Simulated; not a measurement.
## Two states of GdSi$_{2}$

```
Si Gd
1.0
     7.65804    0.00000    0.00000
    -1.91451    3.31603    0.00000
     0.00000    0.00000    4.12816
Si Gd
4 2
Direct
  0.16665 0.66670 0.50000
  0.66665 0.66670 0.50000
  0.33330 0.33330 0.50000
  0.83330 0.33330 0.50000
  0.00000 0.00000 0.00000
  0.50000 0.00000 0.00000
```

Single point with r2SCAN. Cutoff 500 eV, PAW datasets, 3×6×5 Γ-centred k mesh, fermi-dirac filling (width 0.1 eV).

State A: Gd5 up, Gd6 up (collinear spin). State B: Gd5 up, Gd6 down (collinear spin).

Q: Compare the two self-consistent states.

A: State B is lower by 6.4 meV an atom at zero smearing. So small a gap isn't resolved on this mesh where a state is a metal.

```
state  free energy (meV/atom)  largest moment in a small sphere (μB)  net moment (μB/cell)  gap on mesh (eV)  pressure (GPa)  largest force (eV/Å)
    A                     6.4                                   6.97                 13.75             metal            14.3                  0.00
    B                     0.0                                   7.05                  0.00             metal            14.2                  0.02
```

Origin: a known structure type with other elements, at an estimated volume, so it need not be a known compound. Caveats: the k mesh is coarse if the cell is a metal; atoms or cell far from equilibrium; f shells without a U or exact exchange are poorly placed.

Time and hardware: of two timed runs behind this (inputs of 6 atoms), the shorter took 2.9 min of wall time and the longer 4.1 min, on one thread (processor not recorded). The program was a development build.
